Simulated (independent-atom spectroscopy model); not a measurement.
**Photoelectron survey of SrLaB₁₂**

Material: SrLaB₁₂, density 4.085 g/cm³ (from a DFT-relaxed cell). Simulated survey. Each area is atoms × Dirac-Hartree-Slater cross section × dipole angular factor (unpolarised light) × TPP-2M mean free path, with flat transmission and tabulated elemental binding energies, so there are no chemical shifts. The TPP-2M gap parameter is set to 0, which shortens the paths if the solid is an insulator. At this photon energy non-dipole terms are ignored and TPP-2M is extrapolated. Listed are full shells bound by more than 14 eV, with kinetic energy above 150 eV and area above 1 % of the strongest (a doublet is listed only if both partners pass the cuts on binding and kinetic energy, and then whole if its stronger partner passes 1 %); Auger lines and the 2s levels of N, O and F are left out, and shallow levels are bands in real solids.

Input settings:

```yaml
task: "xps"
elements: ["Sr", "La", "B"]
counts: [1, 1, 12]
density: 4.085   # g/cm^3
photon_energy: 9251.7   # eV
source_analyser_angle: 54.7   # deg
valence_electrons: 47
tpp_gap_parameter: 0.0   # eV
```

Conditions: photon energy 9251.7 eV, 54.7° between source and analyser.

Peaks as binding energy (eV) (assignment, relative intensity): 16.8 (La 5p3/2, 1.1), 19.3 (La 5p1/2, 0.65), 102.5 (La 4d5/2, 2.0), 105.3 (La 4d3/2, 1.5), 188.0 (B 1s, 2.7), 196.0 (La 4p3/2, 6.9), 205.8 (La 4p1/2, 4.1), 270.0 (Sr 3p3/2, 5.0), 274.7 (La 4s, 5.3), 280.3 (Sr 3p1/2, 2.8), 358.7 (Sr 3s, 6.5), 836.0 (La 3d5/2, 9.9), 853.0 (La 3d3/2, 7.3), 1128.0 (La 3p3/2, 30.3), 1209.0 (La 3p1/2, 17.6), 1362.0 (La 3s, 20.1), 1940.0 (Sr 2p3/2, 28.5), 2007.0 (Sr 2p1/2, 15.9), 2216.0 (Sr 2s, 31.9), 5483.0 (La 2p3/2, 100.0), 5891.0 (La 2p1/2, 54.1), 6266.0 (La 2s, 40.4).

Problem. How do the shares of the listed intensity compare with the atomic fractions?

Solution. La: 76.4 % of the intensity, 7.1 % of the atoms; Sr: 23.0 % of the intensity, 7.1 % of the atoms; B: 0.7 % of the intensity, 85.7 % of the atoms. Subshell cross sections and mean free paths differ from peak to peak.
